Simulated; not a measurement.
Band gap from PBE minus that from r²SCAN+D4 (eV), each on its own relaxed cell (plane waves, PAW; no spin–orbit coupling, no Hubbard U), over 32 phases of the class «crystals with elements from indium on»: what sign and size do you expect?

Mean -0.11 eV, median -0.12 eV, mean absolute 0.25 eV; eight in ten lie between -0.51 and 0.28 eV, and 34 % are above zero.

Some cases that may be named, with their rank among the 32 from the lowest: HfO2, fluorite -0.57 eV (rank 2); PbF2, fluorite -0.51 eV (rank 4); PbSe, rock salt -0.19 eV (rank 13); PbS, rock salt -0.16 eV (rank 14); WS2, P6_3/mmc (W on 2c, S on 4f) 0.45 eV (rank 31); PtS2, CdI2 type 0.60 eV (rank 32).

The phases are those computed here (of each formula those with measured values and the lowest at some level), not a balanced benchmark, and neither functional is the truth. Pairs that end in unlike spin orders or unlike minima (c/a over 6 % apart, 30 % for weakly bound crystals), magnets with 4f shells, solids of gases and phases set aside for tests are left out.

Some are weakly bound layers, chains or molecules. 11 relaxed far from the usual cell at some level.

Not the usual ambient phase: HfO2, fluorite. Relaxed far from the usual cell of the phase: WS2, P6_3/mmc (W on 2c, S on 4f) with PBE; PtS2, CdI2 type with PBE. Weakly bound layers, chains or molecules computed without a dispersion correction, so cells and soft constants are ill determined: WS2, P6_3/mmc (W on 2c, S on 4f) with PBE; PtS2, CdI2 type with PBE. Unstable at this level: HfO2, fluorite with PBE; HfO2, fluorite with r²SCAN+D4. All cells were relaxed under the symmetry of their starts (and spin orders); stability against distortions was not tested throughout. Named crystals with no word on spin ran without spin polarisation. Scalar-relativistic: spin–orbit coupling is off unless named, which matters more the heavier the elements.

Potentials: the later of the program's two PAW sets.

The program is a plane-wave DFT code.
